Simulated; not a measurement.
Which arrangement of a defect in 4H-SiC is lowest?

Calculated with an electronic-structure code (density functional theory, PAW, plane waves); no spin–orbit coupling unless a column names it. Supercell Si47BiC47, charge +1, a = 9.234 Å, b = 10.663 Å, c = 10.076 Å, α = 90.00°, β = 90.00°, γ = 90.00°, the single k point (¼, ¼, ¼) without its symmetry partners. All starts hold the same atoms, so total energies compare directly. Each was relaxed with PBEsol in a fixed cell; other functionals are single points on PBEsol atoms.

Starts (places in fractions of the cell):
- start 1: Bi started on a Si site and a C vacancy, 3.15 Å apart on the ideal sites at (0.333, 0.500, 0.500; 0.333, 0.500, 0.187) (k site)
- start 2: Bi started on a Si site and a C vacancy, 1.89 Å apart on the ideal sites at (0.333, 0.500, 0.500; 0.333, 0.500, 0.687) (k site)
- start 3: Bi started on a Si site and a C vacancy, 7.78 Å apart on the ideal sites at (0.333, 0.500, 0.500; 0.833, 0.083, 0.938) (k site)
- start 4: Bi started on a Si site and a C vacancy, 1.88 Å apart on the ideal sites at (0.333, 0.500, 0.500; 0.167, 0.417, 0.438) (k site)

Which start is likely to end lowest, and by about how much?

PBEsol: start 2, by 0.21 eV over the next; r²SCAN: start 2, by 0.20 eV over the next.

| start | PBEsol energy above the lowest (eV) | r²SCAN energy above the lowest (eV) | moment (μB; PBEsol, r²SCAN) | nearest atoms at the end (Å) |
| --- | --- | --- | --- | --- |
| start 1 | 2.43 | 2.53 | 0 (no spin) | C 2.14, C 2.14, C 2.14, C 2.14 |
| start 2 | 0.00 | 0.00 | 0 (no spin) | C 2.20, C 2.20, C 2.21, Si 3.00 |
| start 3 | 2.50 | 2.62 | 0 (no spin) | C 2.13, C 2.13, C 2.14, C 2.14 |
| start 4 | 0.21 | 0.20 | 0 (no spin) | C 2.19, C 2.20, C 2.23, Si 2.94 |

The functionals agree on the lowest. By r²SCAN the Boltzmann weight of the second against the lowest is about 0.1 at 1000 K, before site counts and vibrations. By r²SCAN, against the pair started farthest apart (start 3), the nearest (start 4) lies 2.42 eV lower, and the lowest (start 2) binds by 2.62 eV; the far pair isn't yet free of its partner and images.

Nearest atoms count from the first placed atom, else from the first vacant site. Each end is a point of small forces, not tested as a minimum, and a lower structure may exist that no start reached.

Wall-clock times with 95 atoms in the input: r2SCAN single point (4 runs), 9.9 to 63 s each; PBEsol relaxation (4 runs), 26 to 90 s each. They ran on one NVIDIA H100 GPU, with 2 threads of AMD EPYC 7R13. Launch command of the longest: `dft run in.yaml --threads 2 --pin off --max-ram 30400MiB --runs-dir r --events-out ev --progress --plain --backend cuda --devices 0, --max-vram 18GiB`. Each time covers all that its run computed. The hosts were shared, and the program was a development build.
